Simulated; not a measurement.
Data:

Starting cell, YN (rock salt):

```yaml
crystal:
  lattice:
    - [0.00000, 4.89571, 4.89571]
    - [2.44786, 0.00000, 2.44786]
    - [2.44786, 2.44786, 0.00000]
  atoms:
    - { symbol: N, position: [0.00000, 0.00000, 0.00000] }
    - { symbol: N, position: [0.50000, 0.00000, 0.00000] }
    - { symbol: Y, position: [0.25000, 0.50000, 0.50000] }
    - { symbol: Y, position: [0.75000, 0.50000, 0.50000] }
```

Scan: atom 1 (N, nearest neighbour Y at 2.448 Å; its periodic images, 3.5 Å or more away, move with it) is displaced towards the nearest neighbour, direction (0.000, -1.000, 0.000) in Cartesian axes, by s. The other atoms stay.

Method: r2SCAN (plane waves to 500 eV, PAW, scalar-relativistic). k mesh 9×9×9 (Γ-centred), Fermi-Dirac smearing 0.05 eV. E stands for the smeared free energy. Left out: 4 of 11 points, with atoms too close for the PAW data. The PAW data are the program's earlier set. YN is run without spin polarisation. YN was relaxed with its symmetry unable to fall. ΔE is measured from the undisplaced structure.

The scan covers s from -0.438 to 0.438 Å in 7 points.

Task: Is the energy the same for equal positive and negative displacements?

Result: Even: the same for both signs. With its periodic images moving along, the atom's site symmetry in this cell is -3m.

Task: What force acts on the atom along the line at s = -0.438 Å?

Result: 4.98 eV/Å.

Task: What is the energy change at s = 0.438 Å?

Result: 842 meV/cell.

Task: What is the force constant k = d²E/ds² of this move at s = 0?

Result: 6.17 eV/Å².

(For displaced atoms, the force is minus the slope of the energy, and its curvature is a force constant, which sets phonon frequencies.)
